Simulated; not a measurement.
A: Zn₂SnO₄ (space group Imma), a = 5.993 Å, b = 6.243 Å, c = 8.672 Å, α = β = γ = 90.00°
B: CuI (wurtzite), a = b = 4.187 Å, c = 6.898 Å, α = β = 90.00°, γ = 120.00°
C: Rh$_{2}$O$_{3}$ (corundum), a = b = 5.1089 Å, c = 13.8218 Å, α = β = 90.00°, γ = 120.00°
D: Al₄W (space group Cm), a = 5.243 Å, b = 17.686 Å, c = 5.202 Å, α = 90.00°, β = 99.94°, γ = 90.00°

Scan: energy against volume (even scaling of the relaxed cell, symmetry kept). All come from one method, each on a k mesh of its own. Al4W is run without spin polarisation. All were relaxed with their symmetry unable to fall. CuI is run without spin polarisation. Rh2O3 is run without spin polarisation and with no Hubbard U. Spin-orbit coupling is left out. This is one of several known forms of CuI; the measured ambient cells at hand have space group No. 156 or 216. This structure of Al4W comes from the Materials Project and wasn't matched to a measured cell, so whether it has been observed is unchecked. This structure of Zn2SnO4 comes from the Materials Project and wasn't matched to a measured cell, so whether it has been observed is unchecked.

Q: Rank these by bulk modulus at fixed cell shape (fitted) (lowest first), as PBEsol (plane waves to 420 eV, PAW, scalar-relativistic) gives it.

A: B (49.1 GPa), D (124 GPa), A (157 GPa), C (257 GPa)

(Under strain, the slope of the energy per volume gives the stress and its curvature an elastic modulus.)
